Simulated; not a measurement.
# Which starts lead to the lowest Hf₂Cl₅ cell?

These are results of an electronic-structure code, DFT PBE, scalar-relativistic, plane waves, PAW, not measurements. The screen uses 420 eV, coarse Γ-centred meshes (up to 0.6 Å⁻¹ on the start cell), Gaussian smearing of 0.2 eV, tolerances of 0.08 eV/Å and 0.8 GPa and 16 steps at most, with the symmetry of each start kept. No spin polarisation. Energies are free energies per atom, good to about 0.1 eV/atom between metallic cells, end volumes are rough, and groups of ends are read at 0.1 Å.

The candidates are structure types from databases with the species swapped, cells proposed by chemical analogy and random cells on Wyckoff sites, with guessed sizes.

```csv
#,made from,sites,V start (Å³/atom)
1,random sites (P3m1),"Hf 1a, 1c; Cl 3d, 1b, 1c",30.8
2,Ta2O5 cell (C2),"Hf 4c; Cl 4c, 4c, 2b",22.6
3,random sites (P4/mmm),"Hf 2e; Cl 4o, 1c",28.1
4,random sites (P3m1),"Hf 1a, 1a; Cl 1b, 1c, 1a, 1c, 1b",30.3
5,Rb2Te5 cell (C2/m),"Hf 4i; Cl 2a, 8j",28.5
6,Ta2O5 cell (Pmmm),"Hf 1d, 1a; Cl 2q, 1h, 1b, 1e",29.5
7,random sites (Amm2),"Hf 4c; Cl 4c, 4c, 2a",26.0
8,Ta2O5 cell (P2/m),"Hf 2m; Cl 2n, 2m, 1c",32.1
9,proposed by analogy (C2/m),"Hf 4i; Cl 4i, 2a, 4i",24.9
10,Mn2Au5 cell (C2/m),"Hf 4i; Cl 4i, 4i, 2a",24.4
11,Li5Sn2 cell (R-3m),"Hf 6c; Cl 3b, 6c, 6c",29.9
12,random sites (P-1),"Hf 1e, 1g; Cl 1a, 1f, 1b, 1d, 1c",31.4
13,random sites (P4/mmm),"Hf 1c, 1d; Cl 4j, 1a",27.7
14,random sites (R3m),"Hf 3a, 3a; Cl 9b, 3a, 3a",26.8
15,random sites (C2/m),"Hf 4h; Cl 4f, 4e, 2a",29.1
16,proposed by analogy (Pmmn),"Hf 4e; Cl 4e, 2a, 4e",24.9
17,random sites (P6/mmm),"Hf 2e; Cl 3g, 1a, 1b",25.6
18,random sites (P-3m1),"Hf 2c; Cl 2d, 1b, 2d",25.0
19,random sites (R-3m),"Hf 6c; Cl 9e, 6c",27.3
20,random sites (P-3m1),"Hf 2d; Cl 1a, 3f, 1b",26.1
21,random sites (P4mm),"Hf 2c; Cl 4d, 1a",27.1
```

**Question.** What does the screen give?

**Answer.** The lowest end has space group P2/m (No. 10) and 28.0 Å³/atom; only candidate 8 reaches it. The lowest start before relaxing, candidate 8, is that one. 3 other ends lie within 0.1 eV/atom of it, so the top isn't resolved yet.

| # | E start (eV/atom) | E end (eV/atom) | end group | V end (Å³/atom) | finished | same end as |
| --- | --- | --- | --- | --- | --- | --- |
| 8 | 0.21 | 0.00 | P2/m | 28.0 | yes | - |
| 16 | 1.02 | 0.00 | Cmmm | 26.2 | yes | - |
| 9 | 0.40 | 0.01 | Cmmm | 26.2 | yes | 16 |
| 5 | 2.07 | 0.02 | C2/m | 24.3 | stopped early | - |
| 10 | 1.00 | 0.10 | C2/m | 23.6 | stopped early | - |
| 2 | 0.68 | 0.17 | C2 | 24.9 | yes | - |
| 6 | 0.26 | 0.22 | Pmmm | 27.2 | yes | - |
| 4 | 0.81 | 0.31 | P-3m1 | 22.2 | yes | - |
| 18 | 1.32 | 0.34 | P-3m1 | 25.8 | yes | - |
| 15 | 1.03 | 0.36 | Immm | 29.4 | yes | - |
| 11 | 1.44 | 0.46 | R-3m | 21.3 | yes | - |
| 21 | 2.91 | 0.65 | P4mm | 30.0 | yes | - |
| 14 | 1.00 | 0.73 | R3m | 26.6 | yes | - |
| 7 | 4.69 | 0.77 | Amm2 | 25.1 | yes | - |
| 12 | 1.72 | 0.80 | P-1 | 25.3 | yes | - |
| 1 | 2.41 | 0.85 | P3m1 | 26.4 | yes | - |
| 13 | 3.18 | 1.16 | P4/mmm | 59.0 | yes | - |
| 20 | 1.65 | 1.22 | P-3m1 | 24.7 | yes | - |
| 3 | 7.25 | 1.23 | P4/mmm | 53.6 | stopped early | - |
| 19 | 2.86 | 1.62 | R-3m | 47.4 | stopped early | - |
| 17 | 3.66 | 1.87 | P6/mmm | 45.7 | yes | - |

Energies count from the lowest end; groups are read at 0.1 Å. Cells stopped early, at the step cap or the time limit, are upper bounds. Ends are matched loosely, so a merged end can be a slightly distorted copy, and ends listed apart can be strained forms of one structure.

These runs have no spin–orbit coupling, which can matter for Hf. A magnetic state wasn't ruled out in cells without spin, among them C2, Pmmm. The runs shown took about 41 CPU minutes on Arm Neoverse V2, a shared host. Some candidate types were left out of the draw beforehand, so a known form may be missing.
